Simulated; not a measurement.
The relaxed structure here is a generated cell of Nb: the first start was made by placing the elements on the sites of a structure type, and the end was not matched to a known phase here, so it may be hypothetical. Known forms of Nb include space group No. 229.

One stationary structure of Nb. Space group P6₃/mmc (No. 194). Method: PBEsol (plane waves to 420 eV, PAW, scalar-relativistic).

```xyz
4
Lattice="4.4731 0.0000 0.0000 -2.2366 3.8738 0.0000 0.0000 0.0000 4.8129" Properties=species:S:1:pos:R:3 pbc="T T T"
Nb     0.0000     0.0000     1.2032
Nb     0.0000     0.0000     3.6097
Nb     0.0000     2.5825     1.2032
Nb     2.2366     1.2913     3.6097
```

| Quantity | Result |
|---|---|
| Volume per atom | 20.85 Å³ |
| Band gap | zero (metallic) |
| Density of states at the Fermi level | about 1.2 states/eV/atom (0.05 eV Fermi–Dirac broadening, 12×12×10 k-mesh) |
| Shortest distances | Nb–Nb 2.41 Å |
| k-mesh | 12×12×10 |

Band energies at high-symmetry points (eV from the Fermi level; labels of this space group; no spin-orbit coupling), from −5 eV up to 1.2 eV:

| point | energies |
|---|---|
| Γ | -2.84 -2.84 -2.70 -2.42 -0.63 -0.63 -0.35 -0.35 0.03 0.03 1.00 1.00 |
| M | -3.64 -3.28 -3.10 -2.77 -2.71 -1.80 -1.49 -0.87 -0.70 -0.45 -0.08 0.45 |
| K | -3.40 -3.40 -3.37 -3.37 -2.79 -1.59 -1.20 -0.31 -0.31 0.28 0.28 0.39 |
| A | -3.54 -3.54 -1.75 -1.75 -1.75 -1.75 0.09 0.09 0.42 0.42 0.42 0.42 |
| L | -2.65 -2.65 -2.16 -2.16 -1.81 -1.81 -0.96 -0.96 -0.75 -0.75 0.30 0.30 |
| H | -2.81 -2.81 -2.69 -2.69 -1.24 -1.24 -0.46 -0.46 -0.31 -0.31 -0.08 -0.08 |

No spin polarisation in the result.

The run could not lose the symmetry of its start, so the end can be a saddle point.

All atoms sit on sites fixed by symmetry, so only the cell could relax.
